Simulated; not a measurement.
MnTl2SnTe4:
```xyz
8
Lattice="-4.3200 4.3200 3.5830 4.3200 -4.3200 3.5830 4.3200 4.3200 -3.5830" Properties=species:S:1:pos:R:3 pbc="T T T"
Mn     0.0000     0.0000     3.5830
Tl     4.3200     0.0000     0.0000
Tl     0.0000     4.3200     0.0000
Sn     0.0000     0.0000     0.0000
Te     1.5027    -1.5027     5.3773
Te     2.8173     2.8173    -1.7943
Te    -1.5027     1.5027     5.3773
Te     1.5027     1.5027     1.7886
```
The run started spin-polarised and ended ferromagnetic.

Relaxed with r²SCAN+D4.

Map the spin density (μB/Å³) on the plane through (0.500, 0.500, 0.000) spanned by u = [1, 1, 0] and v = [1, -1, 0] in lattice vectors, from r²SCAN+D4 in a plane-wave PAW code.

x is the fraction of u, y of v (the angle between them is 90°; rows are the nearest grid lines); atoms in the plane: Mn at (0.00, 0.00), Mn at (0.50, 0.50), Sn at (0.00, 0.50), Sn at (0.50, 0.00), Te at (0.25, 0.83), Te at (0.75, 0.33), Te at (0.25, 0.17), Te at (0.75, 0.67).
```
|9731000000000000000000000000000001379|
|1100000000000000000000000000000000011|
|0000000000000000000000000000000000000|
|0000000000000000000000000000000000000|
|0000000000000000000000000000000000000|
|0000000000000000000000000000000000000|
|0000000000000000000000000000000000000|
|0000000000000000000000000000000000000|
|0000000000000000000000000000000000000|
|0000000000000000000000000000000000000|
|0000000000000000000000000000000000000|
|0000000000000000245420000000000000000|
|0000000000000000245420000000000000000|
|0000000000000000000000000000000000000|
|0000000000000000000000000000000000000|
|0000000000000000000000000000000000000|
|0000000000000000000000000000000000000|
|0000000000000000000000000000000000000|
|0000000000000000000000000000000000000|
|0000000000000000000000000000000000000|
|0000000000000000000000000000000000000|
|0000000000000000000000000000000000000|
|1100000000000000000000000000000000011|
|9731000000000000000000000000000001379|
```
Scale: ten equal steps from -0.012 (start of '0') to 9.10 (end of '9'), in the order '0123456789'; x runs from 0.000 to 1.00, y from 0.000 (bottom) to 1.00 (top). No row passes through the Mn at (0.50, 0.50), so its peak prints lower than that of the equivalent Mn at the corners.

The density is the valence pseudo-density with augmentation charge, so density and ELF within about 1 Å of a nucleus are not all-electron values.

Space group I-42m. The first step of the workflow began from a Materials Project structure, measured or hypothetical; the Crystallography Open Database files this formula in space group No. 121, but the cells were not matched. Its standing as an ambient phase is unchecked. The cell was relaxed with r²SCAN+D4 under the symmetry of its start; its stability against distortions is not shown here. Magnetic state: ferromagnetic, the only order run, not a proven ground state. The cell computed holds one magnetic atom, so no antiferromagnetic order was within reach. Other orbital occupations within this spin state were not tried. No Hubbard U is applied. Spin–orbit coupling is left out wherever it is not named.

Potentials: the later of the program's two PAW sets.
